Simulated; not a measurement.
Input file for the unnamed code:

Unnamed-code input:
```yaml
crystal:
  lattice:
    - [10.30772, 0.0, 0.0]
    - [0.0, 3.58358, 0.0]
    - [0.0, 0.0, 4.23335]
  atoms:
    - { symbol: La, position: [0.1221, 0.25, 0.1277] }
    - { symbol: La, position: [0.3779, 0.75, 0.6277] }
    - { symbol: La, position: [0.8779, 0.75, 0.8723] }
    - { symbol: La, position: [0.6221, 0.25, 0.3723] }
    - { symbol: N, position: [0.8495, 0.25, 0.5023] }
    - { symbol: N, position: [0.6505, 0.75, 0.0023] }
    - { symbol: N, position: [0.1505, 0.75, 0.4977] }
    - { symbol: N, position: [0.3495, 0.25, 0.9977] }
kpoints:
  mp_grid: { grid: [3, 7, 6] }
hamiltonian:
  xc: r2scan
  pseudopotentials: { paw: { folder: ./paw }, kind: paw }
scf:
  occupations: { method: gaussian, width: 0.05 }
relax:
  f_tol: 0.02
  max_steps: 150
  cell: {}
output: { eigenvalues: true }
```

Output (shortened):

```
Relaxation: its limit of steps is 150 (relax.max_steps)
Pseudopotentials: kind: paw
Pseudopotential: La, paw, valence charge 11
Pseudopotential: N, paw, valence charge 5
Functional definition: r2SCAN
Crystal: 8 atoms, lattice volume = 156.374 Å³
Basis set: ecut = 500 eV, 3991 PW (Γ), exchange–correlation on 320×108×128 points (64 copies of the dense FFT grid, shifted against one another)
Bands: 40, of which v1, the nominal top of the filled ones, is band 32 counted from 1 (31 counted from 0)
Symmetry: 8 space group operations
Space group: Pnma (ITA 62), of the structure as read, at distance tolerance 5.4e-5 Å
k-points: 32 of 126
PAW frozen core: La, regenerated for the run's functional
PAW frozen core: N, regenerated for the run's functional
Initial density: superposition of atomic densities (chi_scale 0.1, normalization cell, long waves kept (reshape's long-wave potential 0.01 eV rms))
Initial wavefunctions: pseudopotential atomic-orbital guess
Eigensolver: davidson
Functional: x = r2scan, c = r2scan; τ floored in thin density (d = 2e-4 eV/Å³)
all-band conjugate gradients solve this SCF's bands
SCF 1 converged in 9 iterations: F = -26607.211267 eV  dr2 = 1.43e-8
relax step   1: F+E_penalty+E_count = -26607.21126747 eV  Δ(F+E_penalty+E_count) = +0.000e0 eV  max|allowed force component| = 1.811e0 eV/Å  Δτ_max = 0.0000 Å  P = -5.052 GPa  Ω = 156.374 Å³  (9 SCF iters, dr2 threshold 1.00e-7 eV, accepted)
density extrapolation: transplant  |δρ|_rms = 3.998e-2 e/Å³  SAD shift = 8.288e-2 e/Å³
Crystal: 8 atoms, lattice volume = 152.850 Å³
Basis set: ecut = 500 eV, 3855 PW (Γ), exchange–correlation on 320×108×128 points (64 copies of the dense FFT grid, shifted against one another)
Initial density: handed on by an earlier stage of this run
Initial wavefunctions: those handed on with the density
SCF 2 converged in 7 iterations: F = -26608.522954 eV  dr2 = 6.55e-8
relax step   2: F+E_penalty+E_count = -26608.52295428 eV  Δ(F+E_penalty+E_count) = -1.312e0 eV  max|allowed force component| = 7.404e-1 eV/Å  Δτ_max = 0.1333 Å  P = +2.795 GPa  Ω = 152.850 Å³  energy of the carried Pulay correction = +7.128e-4 eV  (7 SCF …
density extrapolation: transplant  |δρ|_rms = 4.197e-2 e/Å³  SAD shift = 1.635e-1 e/Å³
Crystal: 8 atoms, lattice volume = 152.237 Å³
Basis set: ecut = 500 eV, 3877 PW (Γ), exchange–correlation on 320×108×128 points (64 copies of the dense FFT grid, shifted against one another)
SCF 3 converged in 7 iterations: F = -26609.355211 eV  dr2 = 5.88e-8
relax step   3: F+E_penalty+E_count = -26609.35521110 eV  Δ(F+E_penalty+E_count) = -8.323e-1 eV  max|allowed force component| = 8.047e-1 eV/Å  Δτ_max = 0.1970 Å  P = +2.684 GPa  Ω = 152.237 Å³  energy of the carried Pulay correction = +8.385e-4 eV  (7 SCF …
density extrapolation: transplant  |δρ|_rms = 4.147e-2 e/Å³  SAD shift = 1.548e-1 e/Å³
Crystal: 8 atoms, lattice volume = 149.093 Å³
Basis set: ecut = 500 eV, 3791 PW (Γ), exchange–correlation on 320×108×128 points (64 copies of the dense FFT grid, shifted against one another)
SCF 4 converged in 7 iterations: F = -26609.988303 eV  dr2 = 1.06e-7
relax step   4: F+E_penalty+E_count = -26609.98830324 eV  Δ(F+E_penalty+E_count) = -6.331e-1 eV  max|allowed force component| = 7.087e-1 eV/Å  Δτ_max = 0.1956 Å  P = +2.879 GPa  Ω = 149.093 Å³  energy of the carried Pulay correction = +1.491e-3 eV  (7 SCF …
density extrapolation: transplant  |δρ|_rms = 4.064e-2 e/Å³  SAD shift = 1.490e-1 e/Å³
Crystal: 8 atoms, lattice volume = 148.263 Å³
Basis set: ecut = 500 eV, 3767 PW (Γ), exchange–correlation on 320×108×128 points (64 copies of the dense FFT grid, shifted against one another)
SCF 5 converged in 7 iterations: F = -26610.418376 eV  dr2 = 1.47e-7
relax step   5: F+E_penalty+E_count = -26610.41837638 eV  Δ(F+E_penalty+E_count) = -4.301e-1 eV  max|allowed force component| = 5.632e-1 eV/Å  Δτ_max = 0.2000 Å  P = +3.124 GPa  Ω = 148.263 Å³  energy of the carried Pulay correction = +1.665e-3 eV  (7 SCF …
density extrapolation: transplant  |δρ|_rms = 3.985e-2 e/Å³  SAD shift = 1.470e-1 e/Å³
Crystal: 8 atoms, lattice volume = 153.305 Å³
Basis set: ecut = 500 eV, 3895 PW (Γ), exchange–correlation on 320×108×128 points (64 copies of the dense FFT grid, shifted against one another)
SCF 6 converged in 8 iterations: F = -26610.725801 eV  dr2 = 1.74e-7
relax step   6: F+E_penalty+E_count = -26610.72580134 eV  Δ(F+E_penalty+E_count) = -3.074e-1 eV  max|allowed force component| = 2.846e-1 eV/Å  Δτ_max = 0.1990 Å  P = -1.036 GPa  Ω = 153.305 Å³  energy of the carried Pulay correction = +6.199e-4 eV  (8 SCF …
density extrapolation: transplant  |δρ|_rms = 3.848e-2 e/Å³  SAD shift = 1.450e-1 e/Å³
Crystal: 8 atoms, lattice volume = 149.580 Å³
Basis set: ecut = 500 eV, 3815 PW (Γ), exchange–correlation on 320×108×128 points (64 copies of the dense FFT grid, shifted against one another)
SCF 7 converged in 7 iterations: F = -26610.886373 eV  dr2 = 1.54e-7
relax step   7: F+E_penalty+E_count = -26610.88637290 eV  Δ(F+E_penalty+E_count) = -1.606e-1 eV  max|allowed force component| = 3.017e-2 eV/Å  Δτ_max = 0.2000 Å  P = +0.067 GPa  Ω = 149.580 Å³  energy of the carried Pulay correction = +1.389e-3 eV  (7 SCF …
density extrapolation: transplant  |δρ|_rms = 3.777e-2 e/Å³  SAD shift = 2.950e-2 e/Å³
Crystal: 8 atoms, lattice volume = 149.480 Å³
SCF 8 converged in 6 iterations: F = -26610.891003 eV  dr2 = 1.52e-7
relax step   8: F+E_penalty+E_count = -26610.89100280 eV  Δ(F+E_penalty+E_count) = -4.630e-3 eV  max|allowed force component| = 9.368e-3 eV/Å  Δτ_max = 0.0379 Å  P = -0.035 GPa  Ω = 149.480 Å³  energy of the carried Pulay correction = +1.410e-3 eV  (6 SCF …
density extrapolation: transplant  |δρ|_rms = 3.765e-2 e/Å³  SAD shift = 1.919e-2 e/Å³
Crystal: 8 atoms, lattice volume = 149.534 Å³
SCF 9 converged in 7 iterations: F = -26610.891536 eV  dr2 = 1.73e-9
relax step   9: F+E_penalty+E_count = -26610.89153584 eV  Δ(F+E_penalty+E_count) = -5.330e-4 eV  max|allowed force component| = 6.703e-3 eV/Å  Δτ_max = 0.0253 Å  P = +0.022 GPa  Ω = 149.534 Å³  energy of the carried Pulay correction = +1.399e-3 eV  (7 SCF …
density extrapolation: transplant  |δρ|_rms = 3.772e-2 e/Å³  SAD shift = 4.889e-3 e/Å³
Crystal: 8 atoms, lattice volume = 149.515 Å³
SCF 10 converged in 6 iterations: F = -26610.891676 eV  dr2 = 6.68e-9
relax step  10: F+E_penalty+E_count = -26610.89167619 eV  Δ(F+E_penalty+E_count) = -1.404e-4 eV  max|allowed force component| = 1.983e-3 eV/Å  Δτ_max = 0.0065 Å  P = +0.004 GPa  Ω = 149.515 Å³  energy of the carried Pulay correction = +1.403e-3 eV  (6 SCF …
density extrapolation: transplant  |δρ|_rms = 3.770e-2 e/Å³  SAD shift = 2.226e-3 e/Å³
Crystal: 8 atoms, lattice volume = 149.532 Å³
SCF 11 converged in 6 iterations: F = -26610.891697 eV  dr2 = 2.37e-9
relax step  11: F+E_penalty+E_count = -26610.89169725 eV  Δ(F+E_penalty+E_count) = -2.105e-5 eV  max|allowed force component| = 1.473e-3 eV/Å  Δτ_max = 0.0027 Å  P = -0.008 GPa  Ω = 149.532 Å³  energy of the carried Pulay correction = +1.399e-3 eV  (6 SCF …
Crystal: 8 atoms, lattice volume = 149.532 Å³
Basis set: ecut = 500 eV, 3791 PW (Γ), exchange–correlation on 320×120×120 points (64 copies of the dense FFT grid, shifted against one another)
Initial wavefunctions: pseudopotential atomic-orbital guess (no wavefunctions were taken with the density)
SCF 12 converged in 6 iterations: F = -26610.890410 eV  dr2 = 6.33e-11
relax step  12: F+E_penalty+E_count = -26610.89041029 eV  Δ(F+E_penalty+E_count) = +1.287e-3 eV  max|allowed force component| = 1.444e-3 eV/Å  Δτ_max = 0.0000 Å  P = -0.006 GPa  Ω = 149.532 Å³  stress off target by 1.43e-2 GPa  SCF on the basis re-selected at …
SCF converged after 6 iterations
Free energy (F): -26610.890410 eV
Harris-Foulkes:  -26610.890410 eV  (|F-HF|=4.37e-11)
Internal energy: -26610.890410 eV  (E = F + TS)
E sigma→0 (E₀):  -26610.890410 eV
Fermi energy:    11.721549 eV
--- Per-component energies (eV) ---
  E_band       = -22.866528
  E_kinetic    = 1251.628167
  E_local      = -1563.085875  (includes V_loc(G=0)·N_el)
  E_nonlocal   = 483.664861
  E_hartree    = 545.828830
  E_xc         = -777.905945
  E_vxc        = -965.430270  (∫ρ·V_xc dr)
  E_paw        = -22271.503054  (= ΣΔE_a)
  E_vpaw       = -372.252053  (= ΣTr[D̂ρ^β])
  E_aug_tail   = 0.000005  (compensation charges beyond the density's cutoff)
  E_vtau       = 50.951160  (kinetic-family band-sum trace: ∫τ·v_τ [+ j·A + Jᵃ·Aᵃ] dr)
  E_ewald      = -4279.672032
  E_core_change = 0.154633  (= ΣΔE_core)
  E_smearing   =  0.000000  (= −TS)
  E_closure    =  0.000000  (closes the sum)
  Σ components = -26610.890410   (vs F -26610.890410, Δ=0.00e0)
--- Forces (eV/Å), atoms counted from 1 ---
  atom   1  La    -0.00144406     0.00000000    -0.00018887
  atom   2  La     0.00144406     0.00000000    -0.00018887
  atom   3  La     0.00144406     0.00000000     0.00018887
  atom   4  La    -0.00144406     0.00000000     0.00018887
  atom   5  N      0.00004093     0.00000000    -0.00026986
  atom   6  N     -0.00004093     0.00000000    -0.00026986
  atom   7  N     -0.00004093     0.00000000     0.00026986
  atom   8  N      0.00004093     0.00000000     0.00026986
  max |Σ_I F_I| component: 2.17e-19 eV/Å
--- Stress (GPa, compression-positive) ---
       -0.000330       0.000000       0.000000
        0.000000      -0.004647       0.000000
        0.000000       0.000000      -0.014307
  P = ⅓ Tr σ = -0.0064 GPa (-0.064 kbar)
  The stress holds the Pulay correction. Without it, at fixed plane waves, as pw.x and ABINIT print it: P = -0.0399 GPa
  The stress includes an estimate of the error left by incomplete SCF convergence (largest component -0.0001 GPa).
--- Band table (eV; the first three rows and the last of 32) ---
  k-point 0: bands = ["-20.7723", "-20.6198", "-20.6149", "-20.4605", "-4.8043", "-4.5859", "-4.5545", "-3.9473", "-3.9457", "-3.7016", "-3.6967", "-3.6755", "-3.6672", "-3.3860", "-3.3810", "-3.3749", "-1.3513", "-1.1477", "-0.3523", "-0.3153", "9.4989", …
  k-point 1: bands = ["-20.7326", "-20.5989", "-20.5944", "-20.4608", "-4.9092", "-4.8940", "-4.6990", "-4.3867", "-3.9685", "-3.8759", "-3.6357", "-3.6334", "-3.6279", "-3.6112", "-3.4527", "-3.3792", "-0.8977", "-0.6295", "-0.0465", "-0.0133", "9.3381", …
  k-point 2: bands = ["-20.6369", "-20.5567", "-20.5529", "-20.4768", "-5.4479", "-5.4434", "-4.9805", "-4.7595", "-4.4174", "-3.7035", "-3.7010", "-3.5542", "-3.5472", "-3.5361", "-3.5344", "-3.4048", "-0.1667", "0.0523", "0.4927", "0.5132", "8.8039", …
  k-point 31: bands = ["-20.4664", "-20.4664", "-20.4622", "-20.4622", "-4.8159", "-4.8159", "-4.6884", "-4.6884", "-4.3846", "-4.3846", "-4.1676", "-4.1676", "-4.0315", "-4.0315", "-3.9190", "-3.9190", "-1.0085", "-1.0085", "-0.5479", "-0.5479", "9.9321", …
  band table: 40 of 40 bands, residual norms ≤ 1.0e-3 eV
--- Relaxed structure (11 steps of the walk, 11 accepted, 1 SCFs on fresh bases) ---
  F+E_penalty+E_count = -26610.89041029 eV   max|allowed force component| = 1.444e-3 eV/Å   (the final SCF, on the basis selected at the relaxed cell)
to start a new deck from the relaxed geometry:
  cell:  # Å, volume = 149.5318 Å³
    - [10.603308686327633, 0.0, 0.0]
    - [0.0, 3.755850995172455, 0.0]
    - [0.0, 0.0, 3.7547732786961094]
  atoms:
    - { symbol: La, position: [0.12473933094651984, 0.25, 0.2587287135477387] }
    - { symbol: La, position: [0.3752606690534801, 0.75, 0.7587287135477386] }
    - { symbol: La, position: [0.8752606690534802, 0.75, 0.7412712864522614] }
    - { symbol: La, position: [0.6247393309465198, 0.25, 0.24127128645226126] }
    - { symbol: N, position: [0.8762961358641219, 0.25, 0.2701615965633725] }
    - { symbol: N, position: [0.6237038641358775, 0.75, -0.22983840343662731] }
    - { symbol: N, position: [0.12370386413587767, 0.75, 0.7298384034366274] }
    - { symbol: N, position: [0.3762961358641222, 0.25, 1.2298384034366272] }
```

Cost: roughly 11 core-minutes on shared cores.

The start of the workflow was typed in or built on a structure type; neither database checked (COD, Materials Project) lists it. COD files the formula under space group No. 225. Whether it is the stable phase at ambient conditions was not checked. The r²SCAN relaxation was held to the Pnma symmetry of its start, but ended almost at rocksalt (No. 225): b and c are nearly equal, a is close to 2√2 times b, and the atoms lie near rocksalt sites, with small offsets left along c. The forces almost vanish with these offsets in place, so they may be a real distortion of rocksalt or the remainder of a very flat path; undistorted rocksalt was not run for comparison. Whether a distortion outside Pnma lowers the energy is not shown. Spin–orbit coupling is left out wherever it is not named.

Potentials: the earlier of the program's two PAW sets. The files were generated under PBE; for other functionals the program regenerates the frozen cores, and for LDA and PBEsol the local potential too.

The unnamed code is a plane-wave DFT program.
